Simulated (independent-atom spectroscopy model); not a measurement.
Simulated primary fluorescence of a thick homogeneous sample (Sherman equation, xraylib cascade cross sections); no secondary enhancement or detector response. Only a fixed set of main lines is modelled (Kα, Kβ; from Sc Lℓ, Lη, Lα, Lβ1-4,6,15, Lγ1-3; from Gd Mα and Mβ, which are rough), and Siegbahn partners within 80 eV are merged at their weighted mean. Lines under 1 keV or 0.3 % are left out. Conditions: 22.163 keV photons, incidence 60°, take-off 40° from the surface.

Q: Every element of the compound shows at least one peak. Which elements are present, and in what ratio?

| energy (keV) | relative intensity |
| --- | --- |
| 1.185 | 0.43 |
| 5.362 | 3.1 |
| 6.050 | 1.7 |
| 6.054 | 100.0 |
| 6.687 | 20.7 |
| 6.713 | 80.6 |
| 6.832 | 31.0 |
| 6.867 | 1.3 |
| 6.925 | 63.0 |
| 7.102 | 24.3 |
| 7.472 | 40.6 |
| 7.649 | 4.7 |
| 7.790 | 7.8 |
| 8.098 | 5.8 |
| 8.265 | 4.9 |

A: Gd₃CoNi. Assignments: 1.185 Gd Mα1,2, 5.362 Gd Lℓ, 6.050 Gd Lη, 6.054 Gd Lα1,2, 6.687 Gd Lβ4, 6.713 Gd Lβ1, 6.832 Gd Lβ3, 6.867 Gd Lβ6, 6.925 Co Kα1,2, 7.102 Gd Lβ2,15, 7.472 Ni Kα1,2, 7.649 Co Kβ1,3, 7.790 Gd Lγ1, 8.098 Gd Lγ2,3, 8.265 Ni Kβ1,3. In a thick sample the intensity ratios also depend on absorption in the matrix, so the composition follows only by matching a full calculation.
